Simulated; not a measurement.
Consider the following.

SiGeO3:
```
CELL_PARAMETERS angstrom
      3.40845     0.00000     0.00000
      0.00000     3.40845     0.00000
      0.00000     0.00000     4.40450
ATOMIC_POSITIONS crystal
  Si 0.50000 0.50000 0.60396
  Ge 0.00000 0.00000 0.15277
  O  0.00000 0.50000 0.48271
  O  0.50000 0.00000 0.48271
  O  0.50000 0.50000 0.96804
```

This is the r²SCAN+D4-relaxed structure.

Q: All from the unnamed program at the r²SCAN+D4 level (PAW), unless another level is named. Give the electron effective mass with spin–orbit coupling.

A: 0.35, 0.48, 0.48 mₑ (principal values).

Q: And the smallest direct gap on the standard path?

A: 2.92 eV.

Q: Predict the HSE06 gap on the r²SCAN+D4 cell.

A: 2.91 eV.

Q: What about the gap with spin–orbit coupling?

A: 2.26 eV.

Space group P4mm. The start of the workflow was typed in or built on a structure type; neither database checked (COD, Materials Project) lists it. Its standing as an ambient phase is unchecked. The r²SCAN+D4 relaxation kept the symmetry of its start; whether a distortion lowers the energy is not shown. Scalar-relativistic: spin–orbit coupling is off unless named, which matters more the heavier the elements.

Potentials: the earlier of the program's two PAW sets. The files were generated under PBE; for other functionals the program regenerates the frozen cores, and for LDA and PBEsol the local potential too.
